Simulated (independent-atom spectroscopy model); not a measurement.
Simulated ion backscattering from a thin film (Rutherford cross sections with L'Ecuyer screening, mean atomic weights, no energy loss or resonances); ideal resolution, and atoms about as light as the ion give no peak. Conditions: 2 MeV ⁴He ions, scattering angle 170°.

Question: Which composition gives this spectrum?

```
energy (keV)  relative intensity
         725                 6.6
         995                 2.2
        1668                28.0
        1755                50.4
        1830               100.0
```

In this model the signal per atom, relative to the largest, is 0.0110 for the peak at 725, 0.0223 for the peak at 995, 0.280 for the peak at 1668, 0.504 for the peak at 1755, 1.00 for the peak at 1830.

A. Na₂Sr₂HfSbO₁₂
B. Na₂SrHf₂SbO₁₂
C. NaSrHfSbO₆
D. Na₂Sr₂HfSbO₇

Answer: C. Assignments: 725 O, 995 Na, 1668 Sr, 1755 Sb, 1830 Hf. Intensity over signal per atom gives O 6.6/0.0110 ≈ 600, Na 2.2/0.0223 ≈ 100, Sr 28.0/0.280 ≈ 100, Sb 50.4/0.504 ≈ 100, Hf 100.0/1.00 ≈ 100, in the ratio 6 : 1 : 1 : 1 : 1.
